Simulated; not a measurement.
An input (the run started spin-polarised, from site moments not shown here, and ended ferromagnetic):

Input:
```yaml
crystal:
  lattice:
    - [4.0169791884, 0.0, 0.0]
    - [0.0, 4.0169791884, 0.0]
    - [0.0, 0.0, 7.6976398471]
  atoms:
    - { symbol: Y, position: [0.0, 0.5, 0.349394678] }
    - { symbol: Y, position: [0.5, 0.0, 0.650605322] }
    - { symbol: Ti, position: [0.0, 0.0, 0.0] }
    - { symbol: Ti, position: [0.5, 0.5, 0.0] }
    - { symbol: Si, position: [0.0, 0.5, 0.7662082449] }
    - { symbol: Si, position: [0.5, 0.0, 0.2337917551] }
kpoints:
  mp_grid: { grid: [10, 10, 6] }
  band_path:
    path:
      - [[0.0, 0.0, 0.0], [0.0, 0.5, 0.0], [0.5, 0.5, 0.0], [0.0, 0.0, 0.0], [0.0, 0.0, 0.5], [0.0, 0.5, 0.5], [0.5, 0.5, 0.5], [0.0, 0.0, 0.5]]  # Γ-X-M-Γ-Z-R-A-Z
      - [[0.0, 0.5, 0.0], [0.0, 0.5, 0.5]]  # X-R
      - [[0.5, 0.5, 0.0], [0.5, 0.5, 0.5]]  # M-A
    npoints: 12
hamiltonian:
  xc: r2scan
  pseudopotentials: { paw: { folder: ./paw }, kind: paw }
magnetization: { spin_polarized: true }
scf:
  n_extra_bands: 14
  convergence: { dr2_threshold: 0.0000000001 }
  occupations: { method: gaussian, width: 0.05 }
checkpoint: { write: metal.run }
output:
  forces: true
  stress: true
  eigenvalues: true
  cutoff_correction: 700 eV
  dos:
    e_range: [-15.0, 12.0]
    de: 0.05
    nscf_kmesh: { grid: [16, 16, 8] }
    projected: { site_lists: { cell: [Si, Ti, Y] } }
```

Q: How many symmetry operations and irreducible k-points will the run report?

A: 16 operations, 84 of 600 k-points.

Q: With a cutoff of 500 eV, how many plane waves at Γ?

A: 3181.

It took about 6 core-minutes (a rough figure) on shared server cores.

Space group P4/nmm. The first step of the workflow began from a Materials Project structure, measured or hypothetical; the Crystallography Open Database copy checked does not list it. Whether it is the stable phase at ambient conditions was not checked. The cell was relaxed with r²SCAN under the symmetry of its start; whether a distortion lowers the energy is not shown. Spin order of the final state: ferromagnetic, chosen from 2 collinear starts compared on coarse meshes (ties went to the first, and starts can fall back to one state), not a proven ground state. Other orbital occupations within this spin state were not tried.

Potentials: the earlier of the program's two PAW sets. The files were generated under PBE; for other functionals the program regenerates the frozen cores, and for LDA and PBEsol the local potential too.

The program is a plane-wave DFT code.
